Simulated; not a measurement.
This cell of NbN (rock salt) is off equilibrium:

```
CELL_PARAMETERS angstrom
      0.00000     2.20561     2.20561
      2.20561     0.00000     2.20561
      2.20561     2.20561     0.00000
ATOMIC_POSITIONS crystal
  N  0.00000 0.00000 0.00000
  Nb 0.55985 0.55985 0.44015
```

Level of theory: r2SCAN (plane waves to 500 eV, PAW, scalar-relativistic). k mesh 15×15×15 (Γ-centred), Fermi-Dirac smearing 0.05 eV. Energies are smeared free energies. Stress and pressure are positive under compression. With partly filled bands, energies and forces of such displacements shift with the k mesh and the smearing. NbN is run without spin polarisation. NbN was relaxed with its symmetry unable to fall. This is a high-temperature form of NbN.

Q: Predict the force on every atom, in eV/Å.

A: 
```csv
atom,Fx,Fy,Fz
N1,0.000,0.000,2.629
Nb2,0.000,0.000,-2.629
```

Q: What is the stress tensor (GPa)?

A: 
```
    1.8      0.0      0.0
    0.0      1.8      0.0
    0.0      0.0     28.6
```
The pressure, a third of the trace, is 10.7 GPa.

Q: In it atom 2 sits (0.000, 0.000, 0.264) Å away from its relaxed site. What is its energy relative to the relaxed cell?

A: 295 meV/cell.

(A displaced cell: forces are minus the slopes of the energy, force constants its curvatures, and phonons follow from these.)
